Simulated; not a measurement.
Here is the system:

SnTeO3:
```yaml
crystal:
  lattice:
    - [3.24502, 1.87351, 4.54898]
    - [-3.24502, 1.87351, 4.54898]
    - [0.00000, -3.74703, 4.54898]
  atoms:
    - { symbol: Sn, position: [0.53073, 0.53073, 0.53073] }
    - { symbol: Sn, position: [0.03073, 0.03073, 0.03073] }
    - { symbol: Te, position: [0.81092, 0.81092, 0.81092] }
    - { symbol: Te, position: [0.31092, 0.31092, 0.31092] }
    - { symbol: O, position: [0.39879, 0.15804, 0.62862] }
    - { symbol: O, position: [0.62862, 0.39879, 0.15804] }
    - { symbol: O, position: [0.15804, 0.62862, 0.39879] }
    - { symbol: O, position: [0.12862, 0.65804, 0.89879] }
    - { symbol: O, position: [0.65804, 0.89879, 0.12862] }
    - { symbol: O, position: [0.89879, 0.12862, 0.65804] }
```

This is the r²SCAN-relaxed structure.

Q: All from r²SCAN in a plane-wave PAW code, unless another level is named. Predict the Bader charges.

A: Sn +1.45, Te +2.32, O -1.26 e.

Space group R3c. The start of the workflow was typed in or built on a structure type; neither database checked (COD, Materials Project) lists it. Whether it is the stable phase at ambient conditions was not checked. Symmetry was held in the r²SCAN relaxation; whether a distortion lowers the energy is not shown. The volume moved by 26 % from the start of the relaxation. Scalar-relativistic: spin–orbit coupling is off unless named, which matters more the heavier the elements.

Potentials: the later of the program's two PAW sets.
